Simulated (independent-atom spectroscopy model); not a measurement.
VO₂: electron backscattering and penetration

Material: VO₂, density 4.57 g/cm³ (nominal value). Simulated by single-scattering Monte Carlo in a thick homogeneous target (6000 tracks per energy, so values carry statistical noise): Dirac partial-wave elastic cross sections of free atoms and continuous slowing down by the Joy-Luo formula, without straggling or secondary electrons. Tracks are followed down to 3 % of the beam energy or 100 eV, whichever is larger.

Input settings:

```yaml
task: "sem"
elements: ["V", "O"]
counts: [1, 2]
density: 4.57   # g/cm^3
beam_energy: [3, 10, 30]   # keV
tilt: 0   # deg
```

Beam tilt 0° from the normal.

```
beam (keV)  backscatter coefficient  mean exit energy / beam energy  depth holding 99 % of tracks (nm)  median deposition depth (nm)  radius holding 90 % of exits (nm)
         3                     0.19                            0.65                                 84                            29                                 45
        10                     0.19                            0.62                                600                           210                                360
        30                     0.17                            0.61                               3900                          1400                               2400
```

Run: 1.3 s of CPU time on 1 thread of Intel(R) Xeon(R) Processor @ 2.60GHz (shared host), peak memory 0.87 GiB.
